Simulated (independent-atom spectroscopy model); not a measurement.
Ion backscattering of Ca₃Al₂Ge₂

Material: Ca₃Al₂Ge₂, density 3.05 g/cm³ (from a DFT-relaxed cell). Calculated for a thin film: kinematic factor at the mean atomic weight, Rutherford cross section in the laboratory frame with L'Ecuyer screening, area = atoms × cross section. Energy loss, isotope splitting and nuclear resonances are left out, resolution is ideal, and atoms about as light as the ion give no peak.

Conditions: 1 MeV ⁴He ions, scattering angle 165°.

```tsv
energy (keV)	assignment	relative intensity	kinematic factor	cross section (b/sr)
556	Al	16.0	0.5556	0.866
674	Ca	58.1	0.6743	2.09
805	Ge	100.0	0.8050	5.40
```
